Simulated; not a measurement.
hypothetical MoTe2 (fluorite type, space group Fm-3m)

```
MoTe2
1.0
    0.00000     3.28038     3.28038
    3.28038     0.00000     3.28038
    3.28038     3.28038     0.00000
Mo Te
1 2
Direct
  0.00000   0.00000   0.00000
  0.25000   0.25000   0.25000
  0.75000   0.75000   0.75000
```

Scan: atom 1 (Mo, nearest neighbour Te at 2.841 Å; its periodic images, 4.6 Å or more away, move with it) is displaced along Cartesian [110], direction (0.707, 0.707, 0.000) in Cartesian axes, by s. The other atoms stay.

Method: PBEsol (plane waves to 420 eV, PAW, scalar-relativistic). k mesh 10×10×10 (Γ-centred), Fermi-Dirac smearing 0.05 eV. Energies are smeared free energies. With partly filled bands, energies and forces of such displacements shift with the k mesh and the smearing. MoTe2 is run without spin polarisation. MoTe2 was placed on the fluorite prototype; in this space group it isn't among the measured cells at hand, so it is a hypothetical phase, unless it forms under other conditions. MoTe2 was relaxed with its symmetry unable to fall. Spin-orbit coupling is left out, though Te is heavy. ΔE is measured from the undisplaced structure. The last digit holds for this mesh only.

```csv
s (Å),ΔE (meV/cell)
-0.850,3825.3
-0.680,withheld
-0.510,1015.3
-0.340,376.3
-0.170,78.0
0.000,0.0
0.170,78.0
0.340,376.3
0.510,1015.3
0.680,withheld
0.850,3825.3
```

**Question.** Fit an even polynomial form (powers 2, 4, 6) to the given rows and predict ΔE at s = 0.680.

**Answer.** Least squares on the 9 given rows: ΔE = (2638)·s² + (5540)·s⁴ + (-2579)·s⁶, in meV/cell with s in Å; root-mean-square residual 1.46 meV/cell. At 0.680 the fit gives 2149.4 meV/cell; the calculation gives 2119.9 meV/cell, so the interpolation is off by 29.5 (+1.4 %). The quadratic term alone would give 1219.8 meV/cell.

(A displaced cell: forces are minus the slopes of the energy, force constants its curvatures, and phonons follow from these.)
